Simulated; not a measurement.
B in space group Cmce (No. 64; B on 8f) at seven volumes, plane-wave PAW LDA, shape and atoms relaxed at each. One row is withheld.

```csv
V (Å³/atom),P (GPa)
5.604,?
5.788,19.37
5.973,9.03
6.158,0.00
6.343,-7.87
6.527,-14.76
6.712,-20.77
```

Problem. Fit the shown pressures and predict the withheld one.

Solution. P = (3/2)B₀(x^(7/2) − x^(5/2))[1 + (3/4)(B′ − 4)(x − 1)] with x = (V₀/V)^(2/3). Least squares on the six rows gives V₀ = 6.158 Å³/atom, B₀ = 281 GPa, B′ = 3.49. At V = 5.604, x = 1.0649 and P = 31.20 GPa. The run itself gave 31.24 GPa.

The cell is a constructed one: a structure type filled with these elements; neither database checked (COD, Materials Project) lists it. It is not the phase usual at ambient conditions (space group No. 166). Symmetry was held in the LDA relaxation; of distortions, only those at the zone centre were tested.

Potentials: the later of the program's two PAW sets.
